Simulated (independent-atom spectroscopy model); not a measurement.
X-ray reflectivity of BN / B₄C / La / HfN / Si

Model calculation of the specular X-ray reflectivity by Parratt recursion with Névot-Croce roughness and Henke factors; no beam divergence or background; θ is the grazing angle of incidence, not 2θ. Photon energy 10000 eV; layers from the top.

```
layer  density (g/cm³)  thickness (nm)  roughness of its top (nm)
   BN             1.83            5.18                       0.64
  B₄C             2.42            21.6                       0.86
   La              5.8            5.43                        0.2
  HfN             13.7            11.2                       0.25
   Si             2.33       substrate                       0.29
```

| θ (°) | log₁₀ R |
| --- | --- |
| 0.07 | 0.00 |
| 0.09 | 0.00 |
| 0.11 | 0.00 |
| 0.13 | 0.00 |
| 0.15 | 0.00 |
| 0.17 | -0.01 |
| 0.19 | -0.03 |
| 0.21 | -0.16 |
| 0.23 | -0.11 |
| 0.25 | -0.14 |
| 0.27 | -0.24 |
| 0.29 | -0.30 |
| 0.31 | -0.31 |
| 0.33 | -0.41 |
| 0.35 | -0.59 |
| 0.37 | -0.72 |
| 0.39 | -0.86 |
| 0.41 | -1.18 |
| 0.43 | -1.56 |
| 0.45 | -1.71 |
| 0.47 | -2.11 |
| 0.49 | -3.30 |
| 0.51 | -2.77 |
| 0.53 | -2.50 |
| 0.55 | -2.07 |
| 0.57 | -1.73 |
| 0.59 | -1.65 |
| 0.61 | -1.76 |
| 0.63 | -1.92 |
| 0.65 | -1.97 |
| 0.67 | -2.06 |
| 0.69 | -2.37 |
| 0.71 | -3.03 |
| 0.73 | -3.73 |
| 0.75 | -3.39 |
| 0.77 | -2.95 |
| 0.79 | -2.55 |
| 0.81 | -2.37 |
| 0.83 | -2.40 |
| 0.85 | -2.55 |
| 0.87 | -2.65 |
| 0.89 | -2.68 |
| 0.91 | -2.82 |
| 0.93 | -3.17 |
| 0.95 | -3.54 |
| 0.97 | -3.53 |
| 0.99 | -3.64 |
| 1.01 | -4.06 |
| 1.03 | -4.07 |
| 1.05 | -3.86 |
| 1.07 | -3.97 |
| 1.09 | -3.86 |
| 1.11 | -3.46 |
| 1.13 | -3.26 |
| 1.15 | -3.22 |
| 1.17 | -3.19 |
| 1.19 | -3.12 |
| 1.21 | -3.10 |
| 1.23 | -3.19 |
| 1.25 | -3.41 |

The reflectivity stays below one half from 0.31° on. Away from its ends the grid shows 5 minima deeper than 0.02 in log₁₀ R, and log₁₀ R is -3.4 at 1.25°.
